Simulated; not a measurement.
A: LiH (rock salt), a = b = c = 4.005 Å, α = β = γ = 90.00°
B: Cs$_{2}$MnCl$_{6}$ (space group Fm-3m), a = 10.2765 Å, b = 10.2765 Å, c = 10.2765 Å, α = 90.00°, β = 90.00°, γ = 90.00°
C: Nb₃Sn (A15, Cr3Si type), a = 5.304 Å, b = 5.304 Å, c = 5.304 Å, α = 90.00°, β = 90.00°, γ = 90.00°
D: hypothetical BeTe (rock salt), a = 5.3701 Å, b = 5.3701 Å, c = 5.3701 Å, α = 90.00°, β = 90.00°, γ = 90.00°
E: ZrO2 (fluorite), a = 5.089 Å, b = 5.089 Å, c = 5.089 Å, α = 90.00°, β = 90.00°, γ = 90.00°

Scan: energy against volume (even scaling of the relaxed cell, symmetry kept). One method and one kind of scan serve all of them; meshes and ranges differ. All were relaxed with their symmetry unable to fall. BeTe was placed on the rocksalt prototype; in this space group it isn't among the measured cells at hand, so it is a hypothetical phase, unless it forms under other conditions; the measured ambient cells at hand have space group No. 216. Cs2MnCl6 is run spin-polarised and with no Hubbard U. Nb3Sn is run without spin polarisation. Relaxed Cs2MnCl6 ends ferromagnetic. Spin-orbit coupling is left out. This is a high-temperature form of ZrO2. This structure of Cs2MnCl6 comes from the Materials Project and wasn't matched to a measured cell, so whether it has been observed is unchecked. ZrO2 is run without spin polarisation. The magnetic order is the one the run started from; other orders were not tried. (This holds for the magnetic or f-shell members.)

Task: Put the candidates in order of bulk modulus (fitted), highest first, for r2SCAN (plane waves to 500 eV, PAW, scalar-relativistic).

Result: E (257 GPa), C (169 GPa), D (67.8 GPa), A (36.2 GPa), B (12.5 GPa)

(A scan under strain: stresses follow from slopes of the energy per volume, elastic moduli from its curvatures.)
